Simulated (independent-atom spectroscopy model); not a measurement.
**Cr₂TeO₆: electron backscattering and penetration**

Material: Cr₂TeO₆, density 5.814 g/cm³ (from a DFT-relaxed cell). Monte Carlo simulation with 6000 electron tracks, free-atom Dirac elastic cross sections and the Joy-Luo stopping power; no straggling, secondaries or channelling.

Input settings:

```yaml
task: "sem"
elements: ["Cr", "Te", "O"]
counts: [2, 1, 6]
density: 5.814   # g/cm^3
beam_energy: [10, 15, 20]   # keV
tilt: 0   # deg
```

Beam tilt 0° from the normal.

| beam (keV) | backscatter coefficient | mean exit energy / beam energy | depth holding 99 % of tracks (nm) | median deposition depth (nm) | radius holding 90 % of exits (nm) |
| --- | --- | --- | --- | --- | --- |
| 10 | 0.26 | 0.68 | 510 | 160 | 290 |
| 15 | 0.27 | 0.68 | 970 | 310 | 550 |
| 20 | 0.27 | 0.67 | 1600 | 500 | 910 |

Run: 1.4 s of CPU time on 1 thread of Intel(R) Xeon(R) Processor @ 2.60GHz (shared host), peak memory 0.87 GiB.
